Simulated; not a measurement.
Input file for the program:

Input:
```yaml
crystal:
  lattice:
    - [1.5621705329, -5.5704383965, 0.0]
    - [1.5621705329, 5.5704383965, 0.0]
    - [0.0, 0.0, 4.9516042658]
  atoms:
    - { symbol: Mo, position: [0.906735412, 0.093264588, 0.4976741126] }
    - { symbol: Mo, position: [0.093264588, 0.906735412, 0.9976741126] }
    - { symbol: P, position: [0.5699106681, 0.4300893319, 0.3798928752] }
    - { symbol: P, position: [0.4300893319, 0.5699106681, 0.8798928752] }
    - { symbol: P, position: [0.2967572226, 0.7032427774, 0.1974430122] }
    - { symbol: P, position: [0.7032427774, 0.2967572226, 0.6974430122] }
kpoints:
  mp_grid: { grid: [14, 14, 8] }
basis: { xc_grid: 2 }
hamiltonian:
  xc: pbesol
  pseudopotentials: { kind: paw }
scf:
  occupations: { method: gaussian, width: 0.05 }
relax:
  f_tol: 0.002
  max_steps: 60
  cell: { stress_tol: 0.015 }
output: { eigenvalues: true }
```

Output (shortened):

```
Pseudopotential: Mo, paw, valence charge 14
Pseudopotential: P, paw, valence charge 5
Functional definition: PBEsol
Crystal: 6 atoms, lattice volume = 86.177 Å³
Basis set: ecut = 420 eV, 1687 PW (Γ), exchange–correlation on 80×80×72 points (8 copies of the dense FFT grid, shifted against one another)
Bands: 30, of which v1, the nominal top of the filled ones, is band 24 counted from 1 (23 counted from 0)
Symmetry: 4 space group operations
Space group: Cmc21 (ITA 36), of the structure as read, at distance tolerance 4.4e-5 Å
k-points: 285 of 1568 (time reversal used)
SCF iter   1: F=—  HF=-12758.904486 eV  |F-HF|=—  |Δ(HF+E_count)|=         —  Δρ=7.16e-3  dr2=3.37e-2  ethr=1.77e-3  ⟨swp⟩=6.5  Hψ=40854  notcnv=0
preconditioner: auto → Kerker (q_TF=auto, 2.475 Å⁻¹)
SCF iter   2: F=—  HF=-12758.901434 eV  |F-HF|=—  |Δ(HF+E_count)|=   3.05e-3  Δρ=3.97e-3  dr2=1.04e-2  ethr=7.02e-5  ⟨swp⟩=1.0  Hψ=10843  notcnv=0  defer=8
SCF iter   3: F=—  HF=-12758.899853 eV  |F-HF|=—  |Δ(HF+E_count)|=   1.58e-3  Δρ=4.75e-4  dr2=2.75e-4  ethr=2.16e-5  ⟨swp⟩=2.3  Hψ=11882  notcnv=0  defer=8
SCF iter   4: F=—  HF=-12758.899788 eV  |F-HF|=—  |Δ(HF+E_count)|=   6.46e-5  Δρ=1.36e-4  dr2=1.56e-5  ethr=5.73e-7  ⟨swp⟩=2.0  Hψ=12539  notcnv=0  defer=8
SCF iter   5: F=—  HF=-12758.899788 eV  |F-HF|=—  |Δ(HF+E_count)|=   2.34e-7  Δρ=2.57e-5  dr2=8.03e-7  ethr=3.26e-8  ⟨swp⟩=2.7  Hψ=12635  notcnv=0  defer=8
SCF iter   6: F=-12758.899788 eV  HF=-12758.899788 eV  |F-HF|=2.24e-8  |Δ(HF+E_count)|=   9.27e-8  Δρ=5.68e-6  dr2=4.36e-8  ethr=2.08e-10  ⟨swp⟩=8.3  Hψ=38440  notcnv=0
SCF 1 converged in 6 iterations: F = -12758.899788 eV  dr2 = 4.36e-8
relax step   1: F+E_penalty+E_count = -12758.89978828 eV  Δ(F+E_penalty+E_count) = +0.000e0 eV  max|allowed force component| = 1.187e-2 eV/Å  Δτ_max = 0.0000 Å  P = -0.003 GPa  Ω = 86.177 Å³  (6 SCF iters, dr2 threshold 1.00e-7 eV, accepted)
Crystal: 6 atoms, lattice volume = 86.183 Å³
iter 1 solved again at ethr=3.53e-8 eV; its pass at ethr=3.10e-3 eV (dr2=1.69e-5 eV) is discarded
SCF iter   1: F=—  HF=-12758.899801 eV  |F-HF|=—  |Δ(HF+E_count)|=         —  Δρ=1.19e-4  dr2=1.63e-5  ethr=3.53e-8  ⟨swp⟩=2.6  Hψ=42671  notcnv=0
preconditioner: auto → Kerker (q_TF=auto, 2.475 Å⁻¹)
SCF iter   2: F=—  HF=-12758.899800 eV  |F-HF|=—  |Δ(HF+E_count)|=   1.18e-6  Δρ=6.68e-5  dr2=5.33e-6  ethr=3.40e-8  ⟨swp⟩=1.0  Hψ=8550  notcnv=0
SCF iter   3: F=—  HF=-12758.899800 eV  |F-HF|=—  |Δ(HF+E_count)|=   5.53e-7  Δρ=7.68e-6  dr2=1.58e-7  ethr=1.11e-8  ⟨swp⟩=2.3  Hψ=12210  notcnv=0
iter 4 did not close the SCF: its close was put off for the readings that it lacked (scf_convergence_deferred on its scf_iter line)
SCF iter   4: F=-12758.899800 eV  HF=-12758.899800 eV  |F-HF|=4.04e-9  |Δ(HF+E_count)|=   3.83e-8  Δρ=2.72e-6  dr2=7.37e-9  ethr=3.29e-10  ⟨swp⟩=2.0  Hψ=11639  notcnv=0
iter 5 did not close the SCF: its close was put off for the readings that it lacked (scf_convergence_deferred on its scf_iter line)
SCF iter   5: F=-12758.899800 eV  HF=-12758.899800 eV  |F-HF|=1.95e-10  |Δ(HF+E_count)|=   1.62e-9  Δρ=5.60e-7  dr2=3.60e-10  ethr=1.53e-11  ⟨swp⟩=2.0  Hψ=12100  notcnv=0
SCF iter   6: F=-12758.899800 eV  HF=-12758.899800 eV  |F-HF|=9.09e-12  |Δ(HF+E_count)|=  6.00e-11  Δρ=1.32e-7  dr2=1.74e-11  ethr=1.00e-12  ⟨swp⟩=1.1  Hψ=24659  notcnv=0
SCF 2 converged in 6 iterations: F = -12758.899800 eV  dr2 = 1.74e-11
relax step   2: F+E_penalty+E_count = -12758.89980008 eV  Δ(F+E_penalty+E_count) = -1.180e-5 eV  max|allowed force component| = 2.380e-3 eV/Å  Δτ_max = 0.0007 Å  P = -0.004 GPa  Ω = 86.183 Å³  energy of the carried Pulay correction = -1.281e-6 eV  (6 SCF …
Crystal: 6 atoms, lattice volume = 86.184 Å³
iter 1 solved again at ethr=2.67e-9 eV; its pass at ethr=3.10e-3 eV (dr2=1.28e-6 eV) is discarded
SCF iter   1: F=—  HF=-12758.899807 eV  |F-HF|=—  |Δ(HF+E_count)|=         —  Δρ=3.43e-5  dr2=1.20e-6  ethr=2.67e-9  ⟨swp⟩=3.1  Hψ=45227  notcnv=0
preconditioner: auto → Kerker (q_TF=auto, 2.475 Å⁻¹)
SCF iter   2: F=—  HF=-12758.899805 eV  |F-HF|=—  |Δ(HF+E_count)|=   1.72e-6  Δρ=1.94e-5  dr2=3.84e-7  ethr=2.50e-9  ⟨swp⟩=1.0  Hψ=8550  notcnv=0
SCF iter   3: F=—  HF=-12758.899805 eV  |F-HF|=—  |Δ(HF+E_count)|=   9.58e-8  Δρ=2.21e-6  dr2=8.02e-9  ethr=8.01e-10  ⟨swp⟩=2.5  Hψ=12829  notcnv=0
iter 4 did not close the SCF: its close was put off for the readings that it lacked (scf_convergence_deferred on its scf_iter line)
SCF iter   4: F=-12758.899805 eV  HF=-12758.899805 eV  |F-HF|=2.02e-10  |Δ(HF+E_count)|=   1.68e-9  Δρ=7.39e-7  dr2=5.22e-10  ethr=1.67e-11  ⟨swp⟩=2.3  Hψ=12455  notcnv=0
iter 5 did not close the SCF: its close was put off for the readings that it lacked (scf_convergence_deferred on its scf_iter line)
SCF iter   5: F=-12758.899805 eV  HF=-12758.899805 eV  |F-HF|=1.82e-12  |Δ(HF+E_count)|=  9.28e-11  Δρ=1.29e-7  dr2=1.91e-11  ethr=1.09e-12  ⟨swp⟩=2.5  Hψ=13208  notcnv=0
SCF iter   6: F=-12758.899805 eV  HF=-12758.899805 eV  |F-HF|=1.82e-12  |Δ(HF+E_count)|=    0.00e0  Δρ=3.10e-8  dr2=8.27e-13  ethr=1.00e-12  ⟨swp⟩=1.0  Hψ=18262  notcnv=0
SCF 3 converged in 6 iterations: F = -12758.899805 eV  dr2 = 8.27e-13
relax step   3: F+E_penalty+E_count = -12758.89980516 eV  Δ(F+E_penalty+E_count) = -5.083e-6 eV  max|allowed force component| = 1.138e-3 eV/Å  Δτ_max = 0.0002 Å  P = -0.004 GPa  Ω = 86.184 Å³  energy of the carried Pulay correction = -1.509e-6 eV  (6 SCF …
Crystal: 6 atoms, lattice volume = 86.184 Å³
iter 1 solved again at ethr=1.60e-7 eV; its pass at ethr=3.10e-3 eV (dr2=7.68e-5 eV) is discarded
SCF iter   1: F=—  HF=-12758.899806 eV  |F-HF|=—  |Δ(HF+E_count)|=         —  Δρ=6.36e-7  dr2=1.33e-10  ethr=1.60e-7  ⟨swp⟩=3.1  Hψ=62847  notcnv=0
preconditioner: auto → Kerker (q_TF=auto, 2.475 Å⁻¹)
SCF iter   2: F=—  HF=-12758.899807 eV  |F-HF|=—  |Δ(HF+E_count)|=   1.05e-6  Δρ=3.21e-7  dr2=2.23e-11  ethr=1.00e-12  ⟨swp⟩=3.7  Hψ=22328  notcnv=0
SCF iter   3: F=—  HF=-12758.899807 eV  |F-HF|=—  |Δ(HF+E_count)|=  3.64e-12  Δρ=2.09e-7  dr2=9.67e-12  ethr=1.00e-12  ⟨swp⟩=1.0  Hψ=8550  notcnv=0
iter 4 did not close the SCF: its close was put off for the readings that it lacked (scf_convergence_deferred on its scf_iter line)
SCF iter   4: F=-12758.899807 eV  HF=-12758.899807 eV  |F-HF|=1.82e-12  |Δ(HF+E_count)|=  7.28e-12  Δρ=2.08e-8  dr2=2.64e-13  ethr=1.00e-12  ⟨swp⟩=1.0  Hψ=8550  notcnv=0
iter 5 did not close the SCF: its close was put off for the readings that it lacked (scf_convergence_deferred on its scf_iter line)
SCF iter   5: F=-12758.899807 eV  HF=-12758.899807 eV  |F-HF|=5.46e-12  |Δ(HF+E_count)|=  3.64e-12  Δρ=9.09e-9  dr2=6.59e-14  ethr=1.00e-12  ⟨swp⟩=1.0  Hψ=8550  notcnv=0
iter 6 did not close the SCF: its close was put off for the readings that it lacked (scf_convergence_deferred on its scf_iter line)
SCF iter   6: F=-12758.899807 eV  HF=-12758.899807 eV  |F-HF|=1.82e-12  |Δ(HF+E_count)|=  3.64e-12  Δρ=5.14e-9  dr2=1.41e-14  ethr=1.00e-12  ⟨swp⟩=1.0  Hψ=8550  notcnv=0
iter 7 did not close the SCF: its close was put off for the readings that it lacked (scf_convergence_deferred on its scf_iter line)
SCF iter   7: F=-12758.899807 eV  HF=-12758.899807 eV  |F-HF|=1.82e-12  |Δ(HF+E_count)|=    0.00e0  Δρ=2.66e-9  dr2=4.14e-15  ethr=1.00e-12  ⟨swp⟩=1.0  Hψ=8550  notcnv=0
SCF iter   8: F=-12758.899807 eV  HF=-12758.899807 eV  |F-HF|=1.82e-12  |Δ(HF+E_count)|=    0.00e0  Δρ=9.13e-10  dr2=4.68e-16  ethr=1.00e-12  ⟨swp⟩=2.0  Hψ=21322  notcnv=0
SCF 4 converged in 8 iterations: F = -12758.899807 eV  dr2 = 4.68e-16
relax step   4: F+E_penalty+E_count = -12758.89980658 eV  Δ(F+E_penalty+E_count) = -1.417e-6 eV  max|allowed force component| = 1.138e-3 eV/Å  Δτ_max = 0.0000 Å  P = -0.004 GPa  Ω = 86.184 Å³  stress off target by 4.97e-3 GPa  SCF on the basis re-selected at …
basis re-selected at this cell: Δ(F+E_penalty+E_count) = -1.417e-6 eV, ΔP = +0.000 GPa vs the last step
the relaxation is at rest under the 4 symmetry operations that the run kept from its start: a minimum is not shown …
SCF converged after 8 iterations
Stability not checked: this state was not tested for a lower state beside it, because too few of the mixer's solves of this state at the end of the SCF gave a …
Free energy (F): -12758.899807 eV
Harris-Foulkes:  -12758.899807 eV  (|F-HF|=1.82e-12)
Internal energy: -12758.898376 eV  (E = F + TS)
E sigma→0 (E₀):  -12758.899091 eV
Entropy (-TS):   -0.001431 eV (-0.238 meV/atom)
Fermi energy:    14.926463 eV
--- Per-component energies (eV) ---
  E_band       = -121.397111
  E_kinetic    = 1179.223891
  E_local      = -2493.909927  (includes V_loc(G=0)·N_el)
  E_nonlocal   = 423.767656
  E_hartree    = 900.365964
  E_xc         = -616.507178
  E_vxc        = -709.932991  (∫ρ·V_xc dr)
  E_paw        = -8504.494219  (= ΣΔE_a)
  E_vpaw       = -321.277770  (= ΣTr[D̂ρ^β])
  E_aug_tail   = 0.000103  (compensation charges beyond the density's cutoff)
  E_ewald      = -3647.947648
  E_core_change = 0.602983  (= ΣΔE_core)
  E_smearing   = -0.001431  (= −TS)
  E_closure    = 0.000000  (closes the sum)
  Σ components = -12758.899807   (vs F -12758.899807, Δ=0.00e0)
  [band-id]    e_kinetic+e_local+e_nonlocal+2·e_hartree+e_vxc+e_vpaw+e_augmentation_tail = -121.397110   (vs E_band -121.397111, Δ=2.54e-7)
--- Forces (eV/Å), atoms counted from 1 ---
  atom   1  Mo     0.00000000    -0.00023517    -0.00051295
  atom   2  Mo     0.00000000     0.00023517    -0.00051295
  atom   3  P      0.00000000    -0.00031202     0.00113760
  atom   4  P      0.00000000     0.00031202     0.00113760
  atom   5  P      0.00000000    -0.00051149    -0.00062465
  atom   6  P      0.00000000     0.00051149    -0.00062465
  max |Σ_I F_I| component: 7.41e-9 eV/Å
--- Stress (GPa, compression-positive) ---
       -0.004955       0.000000       0.000000
        0.000000      -0.001928       0.000000
        0.000000       0.000000      -0.004967
  P = ⅓ Tr σ = -0.0040 GPa (-0.040 kbar)
--- Band table (eV; the first three rows and the last of 285) ---
  k-point 0: bands = ["-45.8847", "-45.8686", "-20.1059", "-20.0669", "-20.0567", "-20.0451", "-19.9748", "-19.9661", "0.0489", "2.5960", "4.8251", "5.5632", "8.2315", "8.7722", "9.9076", "10.4380", "11.0594", "12.5591", "12.5829", "12.6572", "12.9514", …
  k-point 1: bands = ["-45.8841", "-45.8692", "-20.1054", "-20.0661", "-20.0602", "-20.0459", "-19.9732", "-19.9654", "0.1388", "2.5387", "4.8523", "5.3432", "8.2746", "8.9294", "9.2686", "10.9475", "11.2709", "12.2968", "12.5024", "12.6300", "13.3030", …
  k-point 2: bands = ["-45.8823", "-45.8710", "-20.1034", "-20.0691", "-20.0637", "-20.0482", "-19.9695", "-19.9639", "0.4019", "2.3147", "4.9185", "5.0241", "7.9650", "8.4716", "9.7093", "11.3760", "11.6796", "12.0164", "12.2133", "12.6967", "13.6828", …
  k-point 284: bands = ["-45.8766", "-45.8766", "-20.0979", "-20.0979", "-20.0559", "-20.0559", "-19.9566", "-19.9566", "1.8046", "1.8046", "3.6432", "3.6432", "9.5083", "9.5083", "10.7325", "10.7325", "11.9633", "11.9633", "12.1600", "12.1600", "13.3390", …
--- Relaxed structure (3 steps of the walk, 3 accepted, 1 SCFs on fresh bases) ---
  F+E_penalty+E_count = -12758.89980658 eV   max|allowed force component| = 1.138e-3 eV/Å   (the final SCF, on the basis selected at the relaxed cell)
  cell:  # Å, volume = 86.1841 Å³
    - [1.561983134503233, -5.56956712046139, 0.0]
    - [1.561983134503233, 5.56956712046139, 0.0]
    - [0.0, 0.0, 4.9533560994150605]
  atoms:
    - { symbol: Mo, position: [0.9067723287354773, 0.09322767126452247, 0.4977455146027524] }
    - { symbol: Mo, position: [0.09322767126452247, 0.9067723287354773, 0.9977455146027525] }
    - { symbol: P, position: [0.5699052905630012, 0.4300947094369986, 0.37987052551463113] }
    - { symbol: P, position: [0.4300947094369986, 0.5699052905630012, 0.8798705255146313] }
    - { symbol: P, position: [0.2968079018852251, 0.7031920981147747, 0.19739395988261643] }
    - { symbol: P, position: [0.7031920981147747, 0.2968079018852251, 0.6973939598826164] }
```

Cost: roughly 5 core-minutes on shared cores.

Space group Cmc2_1. The first step of the workflow began from a Materials Project structure, measured or hypothetical; the Crystallography Open Database copy checked does not list it. Its standing as an ambient phase is unchecked. The PBEsol relaxation kept the symmetry of its start; its stability against distortions is not shown here. The run is not spin-polarised. Scalar-relativistic: spin–orbit coupling is off unless named, which matters more the heavier the elements.

Potentials: the later of the program's two PAW sets.

The program is a plane-wave DFT code.
